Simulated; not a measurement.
# Formation energy of ThPb3 in the AuCu3-type structure

The computed numbers are results of PBEsol, scalar-relativistic (no spin polarisation) in a plane-wave PAW code at 420 eV, Γ-centred 8×8×8 mesh, 0.05 eV Gaussian smearing. The datasets are the program's generated set soft_2.

The start was a prototype's sites filled with these elements; the Crystallography Open Database holds the compound in this structure.

It takes space group Pm-3m (No. 221, cubic). The conventional cell has a = 4.835 Å, b = 4.835 Å, c = 4.835 Å, α = 90.00°, β = 90.00°, γ = 90.00°. Th (site symmetry m-3m) is surrounded by 12 Pb at 3.42 Å. Pb (site symmetry 4/mmm) is surrounded by 4 Th at 3.42 Å and 8 Pb at 3.42 Å. (Neighbours are counted to 15 % beyond the shortest distance.)

The elements were computed in their standard states with the same datasets, cutoff and functional (metals past bismuth relaxed, though not below 94.5 % of their measured volumes, the rest of the way estimated from pressure and bulk modulus). Absolute energies hang on the potentials; compare differences alone.

Energy of the relaxed cell (4 atoms, smearing extrapolated to zero): -48322.034 eV. Elements, in eV/atom: Th -13056.138, Pb -11754.948.

What is the formation energy?

[-48322.034 − (1 × -13056.138 + 3 × -11754.948)] / 4 = -0.26 eV/atom, or -25 kJ per mole of atoms.

The value is for 0 K, without zero-point energy. A negative value shows stability against the elements alone, not against other compounds or structures.

For elements this heavy, spin–orbit coupling would shift levels and gaps; it isn't included here.

Cost: 5 of the runs behind this (PBEsol single point; inputs of 4 atoms) took 2.4 to 15 s of wall time each (median 2.7 s), on 4 threads (processor not recorded). Launch command: `dft run input.yaml --threads 4 --pin off --max-ram 4096MiB --backend cpu --events-out ev --progress --plain --runs-dir out`. The program was a development build.
